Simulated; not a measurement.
InAs (CsCl type, Pm-3m) at seven volumes, DFT-PBEsol with PAW potentials, scaled uniformly. One row is withheld.

| V (Å³/atom) | P (GPa) |
|---|---|
| 19.606 | 8.10 |
| 20.253 | 4.92 |
| 20.899 | 2.23 |
| 21.545 | 0.00 |
| 22.192 | -1.73 |
| 22.838 | ? |
| 23.484 | -4.50 |

### Question
Fit the shown pressures and predict the withheld one.

### Answer
P = (3/2)B₀(x^(7/2) − x^(5/2))[1 + (3/4)(B′ − 4)(x − 1)] with x = (V₀/V)^(2/3). Least squares on the six rows gives V₀ = 21.559 Å³/atom, B₀ = 66.1 GPa, B′ = 5.38. At V = 22.838, x = 0.9623 and P = -3.26 GPa. The run itself gave -3.22 GPa.

A made-up cell: these elements were put on the sites of a structure type; neither database checked (COD, Materials Project) lists it. It is not the phase usual at ambient conditions (space group No. 216). The PBEsol relaxation kept the symmetry of its start; of distortions, only those at the zone centre were tested.

Potentials: the earlier of the program's two PAW sets. The files were generated under PBE; for other functionals the program regenerates the frozen cores, and for LDA and PBEsol the local potential too.
